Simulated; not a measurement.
**A decomposition energy, worked out: GaCo4**

These are results of an electronic-structure code, DFT PBE, scalar-relativistic, plane waves, PAW, not measurements. Settings: cutoff 420 eV, Γ-centred meshes spaced at most about 0.3 Å⁻¹, and about 0.25 Å⁻¹ or finer for metals (2π included), Gaussian smearing. Spin is collinear.

Formation energies are uncorrected and refer to the elements' standard structures at the same level.

Temperature and zero-point effects are left out. The magnetic state reached may not be the lowest.

A trial structure of GaCo4 (reached from: random cell; relaxed: space group F-43m (No. 216), a = 6.632 Å) has a formation energy of 0.432 eV/atom. At its composition the lowest mixture among the elements and 4 reference phases computed alike (others may be missing) consists of these:

| phase | source | ΔE_f (eV/atom) |
| --- | --- | --- |
| Co (solid) | element | -0.001 |
| GaCo (Pm-3m) | COD | -0.255 |

The lowest database cell of Co (-0.001) lies slightly below the reference, hence the non-zero entry.

Problem. Write the balanced decomposition and find its energy per atom, per formula unit and per mole of formula units.

Solution. Balancing Ga and Co gives GaCo4 → 3 Co + GaCo. The left side holds 5 atoms, and the products take 3/5 (Co) and 2/5 (GaCo) of them. The mixture therefore lies at 3/5 × (-0.001) + 2/5 × (-0.255) = -0.103 eV/atom. The reaction energy is -0.103 − (0.432) = -0.535 eV/atom. Times 5 atoms that is -2.675 eV per GaCo4, and times 96.485 it is -258 kJ per mole of GaCo4. Decomposition is downhill, so the trial structure is unstable against this mixture.
